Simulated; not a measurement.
Simulated powder pattern, Ag Kα, λ = 0.560885 Å (kinematic, ideal powder, no thermal factors, no anomalous dispersion; the 30 strongest lines at most, above 1 %, up to 2θ = 30°):

```tsv
2θ (°)	d (Å)	I/Imax (%)
10.37	3.104	12
10.80	2.979	23
15.00	2.149	100
15.30	2.106	47
18.52	1.743	12
20.82	1.552	10
21.71	1.489	18
23.51	1.376	6.2
24.11	1.343	5.8
24.30	1.332	5.6
25.94	1.249	21
26.49	1.224	39
```

The pattern belongs to a structure relaxed with plane-wave PAW PBEsol.

**Question.** Which of these materials gives this?
(A) Ga2O3, C2/m (Pearson symbol mS20)
(B) GaIr, nearly CsCl type
(C) GaP, rock salt
(D) NbIr, rock salt

**Answer.** B, GaIr, nearly CsCl type

**Question.** Give the lattice parameters.

**Answer.** a = 2.979 Å, c = 3.104 Å.

Space group P4/mmm (nearly CsCl type). A made-up cell: these elements were put on the sites of a structure type; the Crystallography Open Database files this formula in space group No. 221, but the cells were not matched. Its standing as an ambient phase is unchecked. The cell lies within 0.15 Å of space group Pm-3m (CsCl type), but the stress left is below 0.003 GPa, so the tetragonal shape is a stationary point of this calculation and not a remainder of an unfinished relaxation. The PBEsol relaxation kept the symmetry of its start; of distortions, only those at the zone centre were tested. No spin polarisation was allowed. Axis ratios of metals converge slowly with the k-mesh, so a and c are less sure than the volume. Scalar-relativistic: spin–orbit coupling is off unless named, which matters more the heavier the elements.

Potentials: the earlier of the program's two PAW sets. The files were generated under PBE; for other functionals the program regenerates the frozen cores, and for LDA and PBEsol the local potential too.
